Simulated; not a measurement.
# AcSe2 (fluorite structure)

Method: PBE, scalar-relativistic; no spin polarisation; PAW, 600 eV, 8×8×8 k-mesh, Gaussian smearing of 0.05 eV; PAW files: the program's generated set soft_2.

```
Ac Se
1.0
     0.00000    3.67995    3.67995
     3.67995    0.00000    3.67995
     3.67995    3.67995    0.00000
Ac Se
1 2
Direct
  0.00000 0.00000 0.00000
  0.25000 0.25000 0.25000
  0.75000 0.75000 0.75000
```

This is a trial structure made by placing the elements on a prototype's sites, so it needn't be the stable form.

Cell and atoms are those of this level's equilibrium.

The cell has space group Fm-3m (read at 0.01 Å). In it the stress is 0.00, 0.00, 0.00, 0.00, 0.00, 0.00 GPa and the largest force component 0.000 eV/Å. Each change below starts from this cell, without further relaxation. Stress is in GPa, positive in compression, in the order xx, yy, zz, yz, xz, xy; energies are counted from the cell above and are free energies with the smearing's entropy, which match forces and stress in a metal.

What happens when atom 1 (Ac) is moved by 0.12 Å along z?

The energy changes by 19.6 meV per cell, and the force on it along the shift is -0.346 eV/Å (−F/u = 2.88 eV/Å²). Stress: 0.18, 0.18, 0.20, 0.00, 0.00, 0.00.
| atom | Fx (eV/Å) | Fy | Fz |
| --- | --- | --- | --- |
| Ac1 | 0.000 | 0.000 | -0.346 |
| Se2 | 0.000 | 0.000 | 0.173 |
| Se3 | 0.000 | 0.000 | 0.173 |
In a harmonic crystal the energy would rise by −½F·u = ½ × 2.88 × 0.12² eV = 20.8 meV, close to the run's value; the rest is anharmonic or numerical.

What happens when atom 1 (Ac) is moved by 0.08 Å along x?

The energy changes by 8.4 meV per cell, and the force on it along the shift is -0.218 eV/Å (−F/u = 2.72 eV/Å²). Stress: 0.09, 0.07, 0.07, 0.00, 0.00, 0.00.
```tsv
atom	Fx (eV/Å)	Fy	Fz
Ac1	-0.218	0.000	0.000
Se2	0.109	0.000	0.000
Se3	0.109	0.000	0.000
```
In a harmonic crystal the energy would rise by −½F·u = ½ × 2.72 × 0.08² eV = 8.7 meV, close to the run's value; the rest is anharmonic or numerical.

What stress follows from an engineering strain of 3 % in yy, atoms carried along?

-2.25, 0.40, -2.25, 0.00, 0.00, 0.00 GPa; the energy changes by -4.8 meV per cell.
The stress across the strain changes more than along it (C12 over C11 with clamped atoms), which a stable cubic crystal can't show: the cell is unstable or the mesh too coarse.
The stress implies an energy change of -3.7 meV, which the run doesn't match: the electronic state changed under the strain or, in a metal, the mesh is too coarse, so no elastic constant can be read from it.

What stress follows from an engineering strain of -2 % in xz, atoms carried along?

0.01, 0.03, 0.01, 0.00, 0.48, 0.00 GPa; the energy changes by 3.0 meV per cell.
```tsv
atom	Fx (eV/Å)	Fy	Fz
Ac1	0.000	0.000	0.000
Se2	0.000	0.087	0.000
Se3	0.000	-0.087	0.000
```
The change of the stress over the strain gives a clamped-atom stiffness of about 24 GPa for this component.
In a harmonic crystal the energy would rise by V(½Cε² − σ₀ε), with σ₀ the stress of the unstrained cell, = 3.0 meV, which matches.

All atoms and the cell are disturbed at random:
```
CELL_PARAMETERS angstrom
-0.01463 3.70586 3.70691
3.64622 0.03540 3.65687
3.63648 3.64607 0.04515
ATOMIC_POSITIONS crystal
Ac 0.01838 0.04853 0.94827
Se 0.25642 0.23212 0.24097
Se 0.72521 0.71935 0.81077
```
Give the energy change, the stress and the forces.

342.0 meV per cell; stress 3.38, 3.74, 2.78, -1.03, 1.36, -1.37 GPa.
| atom | Fx (eV/Å) | Fy | Fz |
| --- | --- | --- | --- |
| Ac1 | -0.435 | 0.639 | -1.418 |
| Se2 | 0.014 | 0.026 | 0.363 |
| Se3 | 0.421 | -0.665 | 1.055 |

All atoms and the cell are disturbed at random:
```xyz
3
Lattice="0.0240 3.7260 3.6369 3.6899 0.0175 3.6435 3.7210 3.7636 -0.0136" Properties=species:S:1:pos:R:3 pbc="T T T"
Ac   -0.0209   -0.0317   -0.0047
Se    1.8505    1.9545    1.8107
Se    5.6053    5.5843    5.4608
```
Give the energy change, the stress and the forces.

15.1 meV per cell; stress -0.05, 0.64, -1.72, 0.42, -0.78, -0.22 GPa.
| atom | Fx (eV/Å) | Fy | Fz |
| --- | --- | --- | --- |
| Ac1 | 0.054 | 0.105 | 0.013 |
| Se2 | 0.078 | -0.334 | -0.048 |
| Se3 | -0.132 | 0.229 | 0.035 |

For elements this heavy, spin–orbit coupling would shift levels and gaps; it isn't included here. The cell is a metal with an odd number of electrons, and spin polarisation wasn't tried. A displaced or strained copy of the relaxed cell lay 1.5 meV/atom lower, so the structure isn't a true minimum at this level, unless the mesh, which matters in a metal, makes it so.

Run times: 7 timed runs behind this (PBE single point; inputs of 3 atoms) needed 9.8 to 63 s of wall time each (median 27 s), on 2 threads of Intel Xeon Platinum 8375C (Ice Lake). Launch command: `dft run input.yaml --threads 2 --pin off --max-ram 3072MiB --backend cpu --events-out ev --progress --plain --runs-dir out`. The hosts were shared, and the program was a development build.
